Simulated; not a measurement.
AlCo (Cmcm), relaxed and computed with several functionals (plane waves, PAW).

```
functional  a (Å)  c (Å)  V (Å³/atom)  ΔH_f (eV/atom)                               spin order and moments (μB)
----------  -----  -----  -----------  --------------  --------------------------------------------------------
PBEsol      2.665  3.922        12.03           -0.28  ferromagnetic; net 0.19 per atom; largest site about 0.4
PBE         2.692  3.965        12.41           -0.27  ferromagnetic; net 0.21 per atom; largest site about 0.5
r²SCAN      2.672  3.981        12.49           -0.17  ferromagnetic; net 0.61 per atom; largest site about 1.4
```

Spin orders computed, not proven ground states: AlCo, Cmcm (Al on 4c, Co on 4c) with PBEsol ferromagnetic; AlCo, Cmcm (Al on 4c, Co on 4c) with PBE ferromagnetic; AlCo, Cmcm (Al on 4c, Co on 4c) with r²SCAN ferromagnetic. Typed or built starts, not in the databases checked: AlCo, Cmcm (Al on 4c, Co on 4c). All cells were relaxed under the symmetry of their starts (and spin orders); stability against distortions was not tested throughout.

Potentials: the later of the program's two PAW sets.

The program is a plane-wave DFT code.

Formation energies count from the lowest solids of the elements computed at the same level, not from gases.
